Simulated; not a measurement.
A starting guess for CaO:

```
CELL_PARAMETERS angstrom
      0.00000     2.59382     2.59382
      2.59382     0.00000     2.59382
      2.59382     2.59382     0.00000
ATOMIC_POSITIONS crystal
  Ca 0.00000 0.00000 0.00000
  O  0.25000 0.25000 0.25000
```

Q: What pressure does plane-wave PAW r²SCAN find here?

A: 1.3 GPa.

Q: Cell and atoms are relaxed under the start's symmetry. What changes?

A: The volume grows by 1.5 % and the energy changes by -1 meV/atom; space group F-43m. Structure at the end of this relaxation, on an 8×8×8 k-mesh:
```
CELL_PARAMETERS angstrom
      0.00000     2.60680     2.60680
      2.60680     0.00000     2.60680
      2.60680     2.60680     0.00000
ATOMIC_POSITIONS crystal
  Ca 0.00000 0.00000 0.00000
  O  0.25000 0.25000 0.25000
```

The start of the workflow was typed in or built on a structure type; neither database checked (COD, Materials Project) lists it. It is not the phase usual at ambient conditions (space group No. 225). The r²SCAN relaxation kept the symmetry of its start; whether a distortion lowers the energy is not shown.

Potentials: the earlier of the program's two PAW sets. The files were generated under PBE; for other functionals the program regenerates the frozen cores, and for LDA and PBEsol the local potential too.
